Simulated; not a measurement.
Al₂ZnTe₄:
```
CELL_PARAMETERS angstrom
     -2.98095     2.98095     5.88809
      2.98095    -2.98095     5.88809
      2.98095     2.98095    -5.88809
ATOMIC_POSITIONS crystal
  Al 0.25000 0.75000 0.50000
  Al 0.50000 0.50000 0.00000
  Zn 0.00000 0.00000 0.00000
  Te 0.63237 0.13404 0.03484
  Te 0.86596 0.90081 0.49833
  Te 0.09919 0.59753 0.96516
  Te 0.40247 0.36763 0.50167
```

Relaxed with PBEsol. Special points in fractions of this cell's reciprocal vectors: Γ (0.000, 0.000, 0.000); X (0.000, 0.000, 0.500); P (0.250, 0.250, 0.250); N (0.000, 0.500, 0.000); M (0.500, 0.500, -0.500); S (0.314, 0.686, -0.314); S0 (-0.314, 0.314, 0.314); R (-0.128, 0.128, 0.500); G (0.500, 0.500, -0.128).

Question: List the band energies nearest the valence-band maximum at these points for the unnamed program at the PBEsol with spin–orbit coupling level (PAW).

Answer: In eV from the valence-band maximum; about four levels below and three above (degenerate sets whole), none deeper than 8.9 eV; points with the same levels are listed once.

```tsv
k	below	above
Γ	-0.08 -0.08 0.00 0.00	1.41 1.41 1.69 1.69
X	-0.65 -0.65 -0.55 -0.55	1.40 1.40 1.90 1.90
P	-0.84 -0.83 -0.75 -0.71	2.14 2.16 2.22
N	-1.36 -1.36 -0.77 -0.77	2.75 2.75 2.88 2.88
M	-1.18 -1.18 -1.07 -1.07	1.29 1.29 1.58 1.58
S	-1.09 -0.99 -0.82 -0.73	1.87 1.88 2.59
R	-0.93 -0.79 -0.79 -0.70	1.68 1.78 2.21
```

Space group I-4. The workflow started from a Materials Project entry (that database holds measured and hypothetical structures alike); the Crystallography Open Database files this formula in space group No. 82, but the cells were not matched. Its standing as an ambient phase is unchecked. The PBEsol relaxation kept the symmetry of its start; its stability against distortions is not shown here.

Potentials: the later of the program's two PAW sets.
